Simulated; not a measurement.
The relaxed structure here is a generated cell of Si2W: the first start was made by placing the elements on the sites of a structure type, and the end was not matched to a known phase here, so it may be hypothetical. Known forms of Si2W include space group No. 139.

One stationary structure of Si$_{2}$W. Space group I4/mcm (No. 140), AFLOW prototype A2B_tI12_140_h_a (C16, as in Al2Cu). All values below come from PBEsol (plane waves to 420 eV, PAW, scalar-relativistic).

```cif
data_Si8W4
_chemical_formula_sum 'Si8 W4'
_space_group_name_H-M_alt 'I4/mcm'
_space_group_IT_number 140
_space_group_name_Hall '-I 4 2c'
_cell_length_a 5.96143
_cell_length_b 5.96143
_cell_length_c 5.12837
_cell_angle_alpha 90.000
_cell_angle_beta 90.000
_cell_angle_gamma 90.000
loop_
_atom_site_label
_atom_site_type_symbol
_atom_site_symmetry_multiplicity
_atom_site_Wyckoff_symbol
_atom_site_fract_x
_atom_site_fract_y
_atom_site_fract_z
_atom_site_occupancy
Si1 Si 8 h 0.35907 0.14093 0.00000 1
W1 W 4 a 0.00000 0.00000 0.25000 1
```
(The calculation used a cell of 6 atoms; values per cell refer to that cell.)

For Si2W, the volume per atom is 15.19 Å³, the band gap comes out as zero (metallic) and the density of states at the Fermi level comes out as about 0.15 states/eV/atom (0.05 eV Fermi–Dirac broadening, 12×12×12 k-mesh). The shortest distances is Si–Si 2.38 Å; W–W 2.56 Å; Si–W 2.63 Å and the k-mesh comes out as 12×12×12.

Band energies at high-symmetry points (eV from the Fermi level; labels of this space group; no spin-orbit coupling), from −5 eV up to 2.5 eV:

```json
[
 {"point": "Γ", "energies": "-4.84 -4.42 -4.08 -3.41 -3.41 -2.51 -2.04 -1.59 -1.59 -0.49 -0.22 0.88"},
 {"point": "X", "energies": "-4.37 -4.33 -4.17 -4.13 -3.63 -2.67 -1.95 -1.80 -1.18 -0.75 0.48 2.25 2.28"},
 {"point": "M", "energies": "-4.62 -4.62 -2.35 -2.35 -1.15 -0.66 0.07 0.84 0.99 1.97 1.97"},
 {"point": "Z", "energies": "-4.53 -4.53 -2.82 -2.20 -1.11 -0.37 -0.06 0.45 1.32 1.67 1.67"},
 {"point": "Z0", "energies": "-4.53 -4.53 -2.82 -2.20 -1.11 -0.37 -0.06 0.45 1.32 1.67 1.67"},
 {"point": "P", "energies": "-3.58 -3.58 -2.80 -2.80 -2.72 -2.72 -1.90 -1.90 -0.46 -0.46 -0.25 -0.25"},
 {"point": "N", "energies": "-3.11 -3.11 -2.10 -2.10 -1.49 -1.49 -0.60 -0.60 1.17 1.17 1.78 1.78"}
]
```

No spin polarisation in the result.

The run could not lose the symmetry of its start: the end is stationary, and may be a saddle point rather than a minimum.
